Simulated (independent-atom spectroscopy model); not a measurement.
## Cs₂MgCl₄: microprobe k-ratios

Material: Cs₂MgCl₄, density 2.931 g/cm³ (from a DFT-relaxed cell). Simulated microprobe data: single-scattering Monte Carlo (8000 tracks, Dirac elastic cross sections, Joy-Luo stopping), k-ratios against notional pure-element standards, absorption on the way out, no fluorescence or Coster-Kronig feeding. H to Be give no line.

Input settings:

```yaml
task: "epma"
elements: ["Cs", "Mg", "Cl"]
counts: [2, 1, 4]
density: 2.931   # g/cm^3
beam_energy: 15.0   # keV
take_off_angle: 40   # deg
```

Beam 15 keV at normal incidence, take-off angle 40°.

```tsv
line	mass share (%)	k-ratio	k / mass fraction	escaping fraction	mean depth (nm)
Cs Lα	61.5	0.539	0.88	0.91	510
Mg Kα	5.6	0.0295	0.52	0.37	620
Cl Kα	32.8	0.320	0.97	0.81	580
```

Run: 0.80 s of CPU time on 1 thread of Intel(R) Xeon(R) Processor @ 2.60GHz (shared host), peak memory 0.87 GiB. The time includes the standards where they had not yet been cached.
